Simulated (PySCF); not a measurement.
C2H9NOSi (SMILES CO[Si@H](C)N): properties at several levels of theory

**Molecular properties.** Highest occupied level: -8.88 eV (CAM-B3LYP/def2-TZVP, PySCF) [1]. Highest occupied level: -8.88 eV (CAM-B3LYP/def2-TZVP, PySCF) [2]. Highest occupied level: -5.98 eV (PBE/def2-TZVP, PySCF) [2]. Highest occupied level: -5.94 eV (PBE/def2-TZVP, PySCF) [1]. Orbital gap: 10.46 eV (CAM-B3LYP/def2-TZVP, PySCF) [1]. Orbital gap: 10.48 eV (CAM-B3LYP/def2-TZVP, PySCF) [2]. Orbital gap: 5.94 eV (PBE/def2-TZVP, PySCF) [1]. Orbital gap: 5.99 eV (PBE/def2-TZVP, PySCF) [2].

[1] gas phase, geometry PBE0-D3(BJ)/def2-SVP. [2] gas phase, geometry PBE-D3(BJ)/def2-SVP.

Each value carries the errors of the level beside it; levels differ from row to row.
